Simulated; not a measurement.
**Heat capacity near absolute zero**

A comparison from first-principles data. A cold calorimeter or bolometer resolves small energies when its absorber holds little heat, and in an insulator that falls as (T/Θ)³.

Si serves as the reference. A cube of 5 mm edge at 2 K; all rows have a gap at this level.

**Data**

Methods, by column: Debye temperature: PBE, elastic tensor, Hill average; volume per atom, density: PBE, relaxed cell.

The figures follow from the printed values by these rules: C per volume = 1944 J/(K·mol)(T/Θ)³/(0.6022 V) = 3228 (T/Θ)³/V; thermodynamic noise = √(k_B T² C_total); relative noise = noise/noise_ref.

```csv
crystal,Debye temperature (K),V (Å³/atom),density (g/cm³),C (J/K per cm³),noise (eV),noise (relative)
"Si (diamond type), reference",630,20.46,2.28,5.048e-6,36850,1.00
RbCl (rock salt),168,37.58,2.67,1.449e-4,197400,5.4
CsI (CsCl type),101,50.81,4.25,4.933e-4,364300,9.9
AgI (zinc blende),109,36.40,5.36,5.478e-4,383900,10.4
```

Runs started from generated or typed cells of the structure named: Si. Spin–orbit coupling is left out unless named.

**Worked example**

Arithmetic for RbCl:

C = 3228 × (2/168)³/37.58 = 1.449e-4 J/K per cm³; noise: 2 × √(1.3806×10⁻²³ × 1.449e-4 × 0.125)/1.602×10⁻¹⁹ = 197400 eV; relative noise: 197400/36850 = 5.4.

For Si, step by step:

1. C = 3228 × (2/630)³/20.46 = 5.048e-6 J/K per cm³
2. noise: 2 × √(1.3806×10⁻²³ × 5.048e-6 × 0.125)/1.602×10⁻¹⁹ = 36850 eV

**Result**

In order of relative noise, lowest first: Si (1.00 ± 0.092), RbCl (5.4 ± 0.49), CsI (9.9 ± 0.91) ≈ AgI (10.4 ± 0.96). The ± follows from allowances picked for this note (Debye temperature 6 %, volume per atom 4 %), carried to first order and added in quadrature, each row's own inputs moving alone; ≈ joins neighbours closer than their two ± added in quadrature. 0 of the 3 others clearly beat the reference on this figure.

**Caveats**

Θ comes from averaged elastic constants. Free carriers, two-level defects, nuclear spins and metal films add heat capacity that the Debye law lacks. Where several phases of a formula are at hand, those over 0.1 eV/atom above the lowest were not drawn (by r²SCAN where it compared them, else by the largest value; a layered or molecular lowest phase counts only with a dispersion term); other phases could lie lower still. The rows are a sample and no shortlist: familiar crystals first, some related and some not, whatever their agreement with measurement; tables with many equal figures were not kept. Limits of the draw: gap over 1 eV but for Si, Ge and GaAs, no magnets; for moduli and speeds, an anisotropy index under 2.5, no layered crystals; no unfamiliar magnets, and cubic perovskites only if shown or known to be stable. As a rule kept out of such tables: 4f compounds, open-shell compounds run without a Hubbard term, cells found unstable in the tests at hand, cells close to a higher symmetry, and runs set to a pressure or over 12 % in volume from the crystal's fullest run.
